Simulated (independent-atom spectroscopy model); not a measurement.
# Microprobe k-ratios of LaCo₂B₂

Material: LaCo₂B₂, density 6.907 g/cm³ (from a cell in the Crystallography Open Database). Simulated microprobe data: single-scattering Monte Carlo (8000 tracks, Dirac elastic cross sections, Joy-Luo stopping), k-ratios against notional pure-element standards, absorption on the way out, no fluorescence or Coster-Kronig feeding. H to Be give no line. Absorption of lines under 1 keV comes from tables that are poor there, so their k-ratios are uncertain by tens of per cent; lines near an edge of the matrix are ill-defined too.

Beam 25 keV at normal incidence, take-off angle 40°.

```
 line  mass share (%)  k-ratio  k / mass fraction  escaping fraction  mean depth (nm)
La Lα            49.9    0.475               0.95               0.87              550
Co Kα            42.3    0.397               0.94               0.86              510
 B Kα             7.8   0.0437               0.56               0.04              670
```

Run: 1.4 s of CPU time on 1 thread of Intel(R) Xeon(R) Processor @ 2.60GHz (shared host), peak memory 0.87 GiB. The time includes the standards where they had not yet been cached.
